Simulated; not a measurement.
**Question.** CsH (CsCl type, Pm-3m) is relaxed with the unnamed program at the PBE level (PAW). What lattice parameters of the conventional cell result?

**Answer.** a = 3.854 Å.

**Question.** Is it a metal or does it have a gap at this level?

**Answer.** A gap of 2.61 eV, indirect.

The first step of the workflow began from a Materials Project structure, measured or hypothetical; the Crystallography Open Database copy checked does not list it. COD files the formula under space group No. 225, so this cell is another polymorph or a model. Its standing as an ambient phase is unchecked. The PBE relaxation kept the symmetry of its start; its stability against distortions is not shown here. Spin–orbit coupling is left out wherever it is not named.

Potentials: the later of the program's two PAW sets.
